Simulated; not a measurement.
In r²SCAN+D4 (plane waves, PAW), Tc in the dhcp (α-La type) structure (P6_3/mmc) relaxes to a = 2.730 Å, c = 8.754 Å. Tc on 2a has 12 nearest neighbours from 2.70 Å (cuboctahedral); Tc on 2c has 12 nearest neighbours from 2.70 Å (anticuboctahedral).

Electronic character: metallic (no gap).

The workflow started from a Materials Project entry (that database holds measured and hypothetical structures alike). Its sites differ from those of the usual phase in this space group: another stacking or structure type. Symmetry was held in the r²SCAN+D4 relaxation; whether a distortion lowers the energy is not shown. No spin polarisation was allowed. The pairwise dispersion correction was not fitted to metals. Axis ratios of metals converge slowly with the k-mesh, so a and c are less sure than the volume. Spin–orbit coupling is left out wherever it is not named.

Potentials: the later of the program's two PAW sets.
